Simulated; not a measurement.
Se:
```xyz
3
Lattice="3.7012 0.0000 0.0000 0.0000 4.9068 0.0000 0.0000 0.0000 30.0000" Properties=species:S:1:pos:R:3 pbc="T T F"
Se     0.0000     0.0000    15.0000
Se     1.8506     1.6766    15.8769
Se     1.8506     3.2302    14.1231
```
The layer is periodic in x and y and isolated along z.

Relaxed with r²SCAN+D4. Independent particles, no excitons; A = (ω/c) L ε₂ for a thin sheet at normal incidence, to first order: this weak-absorption formula overstates what a free-standing sheet absorbs at peaks of tens of percent. 8 × 6 × 1 k-mesh, 0.1 eV broadening; the fine structure may change on a denser mesh.

Q: Tabulate the unnamed absorbance from the program at the r²SCAN+D4 level (PAW).

A: 

| E (eV) | A xx (%) | A yy (%) |
|---|---|---|
| 0.2 | 0.0 | 0.0 |
| 0.4 | 0.0 | 0.0 |
| 0.6 | 0.0 | 0.0 |
| 0.8 | 0.0 | 0.0 |
| 1.0 | 0.0 | 0.0 |
| 1.2 | 0.0 | 0.0 |
| 1.4 | 0.0 | 0.0 |
| 1.6 | 0.0 | 0.2 |
| 1.8 | 5.8 | 3.7 |
| 2.0 | 39.8 | 16.9 |
| 2.2 | 31.7 | 16.2 |
| 2.4 | 15.8 | 11.2 |
| 2.6 | 14.8 | 10.9 |
| 2.8 | 16.8 | 22.3 |
| 3.0 | 16.4 | 35.1 |
| 3.2 | 12.2 | 27.0 |
| 3.4 | 10.6 | 12.2 |
| 3.6 | 12.9 | 15.3 |
| 3.8 | 10.3 | 11.5 |
| 4.0 | 10.8 | 9.0 |
| 4.2 | 8.2 | 6.9 |
| 4.4 | 5.3 | 4.9 |
| 4.6 | 4.8 | 4.2 |
| 4.8 | 5.5 | 4.1 |
| 5.0 | 4.4 | 3.1 |
| 5.2 | 3.8 | 2.8 |
| 5.4 | 4.6 | 4.6 |
| 5.6 | 3.6 | 8.2 |
| 5.8 | 3.5 | 7.6 |
| 6.0 | 4.1 | 6.9 |
| 6.2 | 3.1 | 8.4 |
| 6.4 | 2.2 | 6.3 |
| 6.6 | 1.7 | 1.5 |
| 6.8 | 2.1 | 2.2 |
| 7.0 | 2.1 | 4.3 |
| 7.2 | 2.3 | 8.6 |
| 7.4 | 2.4 | 7.2 |
| 7.6 | 2.1 | 6.4 |
| 7.8 | 1.7 | 5.4 |
| 8.0 | 1.4 | 2.5 |

Space group P2/m (β-tellurene-type). The layer was typed in or built on a layer type; whether it exists free-standing was not checked. The r²SCAN+D4 relaxation kept the symmetry of its start; whether a distortion lowers the energy is not shown.

Potentials: the later of the program's two PAW sets.
